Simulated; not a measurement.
The relaxed structure here is a generated cell of TiNi: the first start was made by placing the elements on the sites of a structure type, and the end was not matched to a known phase here, so it may be hypothetical. Known forms of TiNi include space group No. 221.

One stationary structure of TiNi. Space group Cmcm (No. 63). The numbers are results of PBEsol (plane waves to 420 eV, PAW, scalar-relativistic), not measurements.

```cif
data_Ni4Ti4
_chemical_formula_sum 'Ti4 Ni4'
_space_group_name_H-M_alt 'Cmcm'
_space_group_IT_number 63
_space_group_name_Hall '-C 2c 2'
_cell_length_a 2.88380
_cell_length_b 9.29131
_cell_length_c 3.96697
_cell_angle_alpha 90.000
_cell_angle_beta 90.000
_cell_angle_gamma 90.000
loop_
_atom_site_label
_atom_site_type_symbol
_atom_site_symmetry_multiplicity
_atom_site_Wyckoff_symbol
_atom_site_fract_x
_atom_site_fract_y
_atom_site_fract_z
_atom_site_occupancy
Ti1 Ti 4 c 0.00000 0.14305 0.25000 1
Ni1 Ni 4 c 0.00000 0.41507 0.25000 1
```
(The calculation used a cell of 4 atoms; values per cell refer to that cell.)

```json
{
  "volume_per_atom": "13.29 Å³",
  "band_gap": "no gap (metallic)",
  "magnetic_moment": "zero (the starting moments vanished)",
  "shortest_distances": "Ni–Ti 2.51 Å; Ni–Ni 2.53 Å; Ti–Ti 2.88 Å",
  "k-mesh": "16×16×11"
}
```

Band energies at high-symmetry points (eV from the Fermi level; labels of this space group; no spin-orbit coupling), from −5 eV up to 1.0 eV:

```csv
point,energies
Γ,-4.24 -3.89 -3.83 -3.63 -2.66 -2.33 -2.13 -2.09 -1.93 -1.73 -1.70 -0.65 0.14 0.50 0.57
Y,-4.00 -3.61 -3.30 -2.87 -2.78 -2.41 -2.28 -2.01 -1.84 -1.82 -0.78 0.06 0.12 0.75 0.76
C0,-4.38 -3.75 -3.49 -3.37 -3.18 -3.15 -2.92 -2.72 -2.09 -1.74 -1.62 -1.41 -0.99 -0.42 0.41 0.51 0.82
Σ0,-4.38 -3.75 -3.49 -3.37 -3.18 -3.15 -2.92 -2.72 -2.09 -1.74 -1.62 -1.41 -0.99 -0.42 0.41 0.51 0.82
Z,-3.79 -3.79 -2.88 -2.88 -2.28 -2.28 -2.08 -2.08 -1.67 -1.67 -0.76 -0.76 0.47 0.47
A0,-4.20 -4.20 -3.61 -3.61 -2.89 -2.89 -2.49 -2.49 -2.04 -2.04 -1.04 -1.04 -0.51 -0.51 0.49 0.49 0.79 0.79
E0,-4.20 -4.20 -3.61 -3.61 -2.89 -2.89 -2.49 -2.49 -2.04 -2.04 -1.04 -1.04 -0.51 -0.51 0.49 0.49 0.79 0.79
T,-4.64 -4.64 -3.76 -3.76 -2.98 -2.98 -2.68 -2.68 -2.41 -2.41 -1.75 -1.75 -1.26 -1.26 0.38 0.38
```

No spin polarisation in the result: the starting moments vanished. A magnetic state may lie lower.

The run could not lose the symmetry of its start, so the end can be a saddle point.
